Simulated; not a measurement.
SrLi2Ta2O7:
```xyz
12
Lattice="-1.9711 1.9711 9.0852 1.9711 -1.9711 9.0852 1.9711 1.9711 -9.0852" Properties=species:S:1:pos:R:3 pbc="T T T"
Li     0.0000     1.9711     4.5426
Li     1.9711     0.0000     4.5426
Sr     0.0000     0.0000     0.0000
Ta     0.0000     0.0000    11.1698
Ta     0.0000     0.0000     7.0007
O      0.0000     0.0000     9.0852
O      1.9711     0.0000     1.8877
O      0.0000     1.9711     7.1975
O      0.0000     1.9711     1.8877
O      1.9711     0.0000     7.1975
O      0.0000     0.0000     5.1222
O      0.0000     0.0000    13.0483
```

Relaxed with PBEsol. Special points in fractions of this cell's reciprocal vectors: Γ (0.000, 0.000, 0.000); X (0.000, 0.000, 0.500); P (0.250, 0.250, 0.250); N (0.000, 0.500, 0.000); M (0.500, 0.500, -0.500); S (0.262, 0.738, -0.262); S0 (-0.262, 0.262, 0.262); R (-0.024, 0.024, 0.500); G (0.500, 0.500, -0.024).

Task: List the band energies nearest the valence-band maximum at these points for PBEsol (plane waves, PAW).

Result: In eV from the valence-band maximum; about four levels below and three above (degenerate sets whole), none deeper than 8.9 eV; points with the same levels are listed once.

```
k                          below                above
-  -----------------------------  -------------------
Γ  -1.12 -1.12 -0.56 -0.56 -0.41  2.18 2.31 3.67 3.67
X         -0.32 -0.26 -0.14 0.00       5.53 5.68 5.91
P        -0.32 -0.26 -0.06 -0.06  5.59 5.59 5.98 5.98
N        -0.86 -0.85 -0.65 -0.15       3.85 4.70 5.03
M  -1.11 -1.11 -0.82 -0.62 -0.62  2.18 2.30 3.83 3.83
S        -1.12 -0.86 -0.49 -0.18  3.85 4.70 5.02 5.02
R        -0.33 -0.27 -0.15 -0.01       5.51 5.67 5.90
```

Space group I4/mmm. The workflow started from a Materials Project entry (that database holds measured and hypothetical structures alike); the Crystallography Open Database files this formula in space group No. 139, but the cells were not matched. Its standing as an ambient phase is unchecked. Symmetry was held in the PBEsol relaxation; its stability against distortions is not shown here. The run is not spin-polarised. Spin–orbit coupling is left out wherever it is not named.

Potentials: the later of the program's two PAW sets.
